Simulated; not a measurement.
An input:

Input:
```yaml
crystal:
  lattice:
    - [0.0, 2.83, 2.83]
    - [2.83, 0.0, 2.83]
    - [2.83, 2.83, 0.0]
  atoms:
    - { symbol: Ge, position: [0.5, 0.5, 0.5] }
    - { symbol: Ge, position: [0.75, 0.75, 0.75] }
kpoints:
  mp_grid: { grid: [7, 7, 7] }
hamiltonian:
  xc: r2scan
  pseudopotentials: { kind: paw }
scf:
  occupations: { method: gaussian, width: 0.05 }
relax:
  f_tol: 0.02
  max_steps: 150
  cell: {}
output: { eigenvalues: true }
```

Problem. How many symmetry operations and irreducible k-points will the run report?

Solution. 48 operations, 20 of 343 k-points.

Problem. With a cutoff of 500 eV, how many plane waves at Γ?

Solution. 1139.

It took very roughly 8 core-seconds on shared server cores.

Space group Fd-3m (diamond). The cell was relaxed with r²SCAN under the symmetry of its start.

Potentials: the later of the program's two PAW sets.

The program is a plane-wave DFT code.
